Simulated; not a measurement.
The relaxed structure here is a generated cell of TiSi2: the first start was made by placing the elements on the sites of a structure type, and the end was not matched to a known phase here, so it may be hypothetical. Known forms of TiSi2 include space group No. 63, 70.

A relaxed structure of TiSi$_{2}$. Space group P-3m1 (No. 164). These are PBE (plane waves to 420 eV, PAW, scalar-relativistic) values and carry that method's errors.

Space group P-3m1 (No. 164); a = b = 2.858 Å, c = 6.250 Å, α = β = 90.00°, γ = 120.00°

```
atom  site  symmetry       x       y       z
----  ----  --------  ------  ------  ------
Ti      1a      -3m.  0.0000  0.0000  0.0000
Si      2d       3m.  0.3333  0.6667  0.3342
```

* **Volume per atom**: 14.74 Å³
* **Band gap**: no gap (metallic)
* **Density of states at the Fermi level**: about 0.48 states/eV/atom (0.05 eV Fermi–Dirac broadening, 19×19×8 k-mesh)
* **Shortest distances**: Si–Si 2.65 Å; Si–Ti 2.66 Å; Ti–Ti 2.86 Å
* **k-mesh**: 19×19×8

Band energies at high-symmetry points (eV from the Fermi level; labels of this space group; no spin-orbit coupling), from −5 eV up to 1.5 eV:

| point | energies |
|---|---|
| Γ | -1.05 1.08 1.08 |
| M | -3.27 -1.95 -0.85 0.64 1.36 |
| K | -4.67 -3.44 -3.44 -1.11 -0.62 -0.62 |
| A | -3.84 -2.79 1.09 1.09 |
| L | -4.64 -4.37 -2.22 -1.09 1.08 |
| H | -4.22 -3.13 -3.13 -2.48 -0.55 -0.55 |

No spin polarisation in the result.

The run could not lower the symmetry of its start; a shaken copy of this end point relaxes with PBE to P4/mmm (No. 123), 0.22 eV/atom lower.
